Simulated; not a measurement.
With PBEsol (plane waves, PAW), CoW in the orthorhombic phase (Cmcm; W on 4c, Co on 4c) relaxes to a = 2.656 Å, b = 9.539 Å, c = 4.038 Å. Against the elements it lies at 0.069 eV/atom, with no fitted shifts.

Electronic character: metallic (no gap). The magnetic state found is non-magnetic (starting moments vanished).

The start of the workflow was typed in or built on a structure type; neither database checked (COD, Materials Project) lists it. Whether it is the stable phase at ambient conditions was not checked. Symmetry was held in the PBEsol relaxation; whether a distortion lowers the energy is not shown. The workflow began spin-polarised and lost its moments. Axis ratios of metals converge slowly with the k-mesh, so a and c are less sure than the volume. The references are the lowest solids computed at this level, not always the standard phases. Spin–orbit coupling is left out wherever it is not named.

Potentials: the earlier of the program's two PAW sets. The files were generated under PBE; for other functionals the program regenerates the frozen cores, and for LDA and PBEsol the local potential too.
